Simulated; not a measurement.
CuI (wurtzite, space group No. 186) at seven volumes, plane-wave PAW r²SCAN, shape and atoms relaxed at each. One row is withheld.

| V (Å³/atom) | P (GPa) | gap on the k-mesh (eV) |
|---|---|---|
| 24.861 | 5.21 | 2.02 |
| 25.681 | 3.15 | 1.91 |
| 26.500 | 1.43 | 1.81 |
| 27.320 | 0.00 | 1.72 |
| 28.140 | -1.19 | 1.63 |
| 28.959 | -2.18 | 1.55 |
| 29.779 | ? | ? |

**Question.** Fit the shown pressures and predict the withheld one.

**Answer.** P = (3/2)B₀(x^(7/2) − x^(5/2))[1 + (3/4)(B′ − 4)(x − 1)] with x = (V₀/V)^(2/3). Least squares on the six rows gives V₀ = 27.321 Å³/atom, B₀ = 43.4 GPa, B′ = 5.09. At V = 29.779, x = 0.9442 and P = -3.00 GPa. The run itself gave -3.00 GPa.

**Question.** Do the same for the gap.

**Answer.** A parabola in y = ln(V/V₀) gives E_g = 1.72 + (-3.0)y + (2)y² eV; at y = 0.0861 that is 1.47 eV. The run gave 1.48 eV.

Space group P6_3mc (wurtzite). The workflow started from a Materials Project entry (that database holds measured and hypothetical structures alike); the Crystallography Open Database files this formula in space group No. 186, but the cells were not matched. It is not the phase usual at ambient conditions (space group No. 216). The cell was relaxed with r²SCAN under the symmetry of its start; its stability against distortions is not shown here. The run is not spin-polarised. Spin–orbit coupling is left out wherever it is not named.

Potentials: the later of the program's two PAW sets.
